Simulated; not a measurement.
In the unnamed program at the PBEsol level (PAW), InTe in the rock salt structure (Fm-3m) relaxes to a = 6.157 Å. In has 6 nearest neighbours from 3.08 Å (octahedral); Te has 6 nearest neighbours from 3.08 Å (octahedral). Its formation energy from the elements is -0.29 eV/atom, with no fitted shifts.

Electronic character: metallic (no gap). Gap from PBEsol with spin–orbit coupling: none (metallic).

An equation-of-state fit gives a bulk modulus of 48.4 GPa. The relaxed-ion elastic constants in GPa are C11 = 84.7, C12 = 30.5, C44 = 11.3. The elastic constants imply a Debye temperature near 166 K. Bader charges are In +0.56, Te -0.56 e.

The workflow started from an entry of the Crystallography Open Database (COD). Whether it is the stable phase at ambient conditions was not checked. The cell was relaxed with PBEsol under the symmetry of its start; whether a distortion lowers the energy is not shown. With an odd number of electrons in the cell and no spin polarisation, the count alone makes it a metal. As this level gives no gap, shear constants depend on the k-mesh and smearing (Fermi–Dirac, 0.1 eV here). The references are the lowest solids computed at this level, not always the standard phases. Scalar-relativistic: spin–orbit coupling is off unless named, which matters more the heavier the elements.

Potentials: the later of the program's two PAW sets.
